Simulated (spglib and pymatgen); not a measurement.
**MgBr₂ in P-3m1**

Space group P-3m1 (No. 164); a = b = 3.8575 Å, c = 6.4019 Å, α = β = 90.00°, γ = 120.00°

| atom | site | symmetry | x | y | z |
|---|---|---|---|---|---|
| Mg | 1a | -3m. | 0.0000 | 0.0000 | 0.0000 |
| Br | 2d | 3m. | 0.3333 | 0.6667 | 0.2335 |

Question: List all atoms of the conventional cell.

Answer: 3 atoms, in fractional coordinates:

```tsv
atom	x	y	z
Mg	0.0000	0.0000	0.0000
Br	0.3333	0.6667	0.2335
Br	0.6667	0.3333	0.7665
```

Structure: Materials Project mp-30034, relaxed with DFT. By spglib and pymatgen, symprec 0.01 Å.
